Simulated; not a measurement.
**Field gradients of Li3SiSnBO7 from run to run**

Cell of run 1: a Materials Project structure (computed, not necessarily an observed phase), atoms as given.

Space group P2_1/m (No. 11); a = 5.1388, b = 6.5749, c = 8.5448 Å, β = 95.44°.

```csv
site,Wyckoff,site symmetry,x,y,z
Li1,2e,m,0.7494,0.7500,0.9069
Li2,4f,1,0.2526,0.9917,0.7631
Si,2e,m,0.7313,0.7500,0.5802
Sn,2e,m,0.7906,0.2500,0.6727
B,2e,m,0.7113,0.2500,0.9651
O13,2e,m,0.3583,0.7500,0.8860
O14,2e,m,0.9660,0.2500,0.9186
O15,2e,m,0.5144,0.2500,0.8357
O16,4f,1,0.8328,0.9397,0.6952
O18,2e,m,0.4085,0.7500,0.5466
O19,2e,m,0.1555,0.2500,0.5928
```

One atom of each set is listed.

All runs are DFT with the program (plane waves and PAW, scalar-relativistic unless spin–orbit coupling is named, Γ-centred meshes, Fermi–Dirac smearing where given) in this cell.

Run 1: PBE, atoms as given; 420 eV, 5×4×3 k-points, smearing 0.02 eV.
Run 2: r2SCAN, atoms as given; 500 eV, 5×4×3 k-points, smearing 0.02 eV.
Run 3: PBE, gradients read without the response of the cores, atoms as given; 420 eV, 5×4×3 k-points, smearing 0.02 eV.

| run | Sn V_zz (η) | O14 V_zz (η) | O19 V_zz (η) |
| --- | --- | --- | --- |
| 1 | 5.46 (0.39) | 4.61 (0.53) | 8.09 (0.23) |
| 2 | ? | ? | ? |
| 3 | 4.74 (0.40) | 4.75 (0.54) | 8.32 (0.23) |

V_zz in 10²¹ V/m²; 3 of the 11 sets of like atoms are followed.

Question: Estimate the row of run 2.

Answer: Sn: 5.46 (0.35); O14: 4.72 (0.46); O19: 7.97 (0.21). It lies nearest to run 1, from whose tensors on these sites it differs by 0.24 at most (largest principal value of the difference, on O14). Taken one at a time, the response of the cores moves the tensors on these sites by up to 0.78 (largest principal value of the change, on Sn), the functional (r2SCAN with its higher cutoff) by 0.24 (O14).

Without spin–orbit coupling (the program notes it for Sn) the gradients can shift by some per cent, and by up to a factor of two, as the program warns. With these PAW files V_zz is typically within 2 to 3 % of all-electron values, but misses above 10 % occur on Sn. In run 2 the atoms aren't at the calculated equilibrium (largest force 0.58 eV/Å). The cell isn't the equilibrium one in run 2 (calculated pressure -5 GPa), and the entry's cell may itself be off.

Cost: 3 timed runs behind this (inputs of 26 atoms) needed 43 to 80 s of wall time each, on one thread of Intel Xeon Platinum 8488C (Sapphire Rapids). Launch command: `dft run input.yaml --threads 1 --pin off --max-ram 2560MiB --backend cpu --events-out ev --progress --plain --runs-dir out`. The hosts were shared with other jobs. The program was a development build.
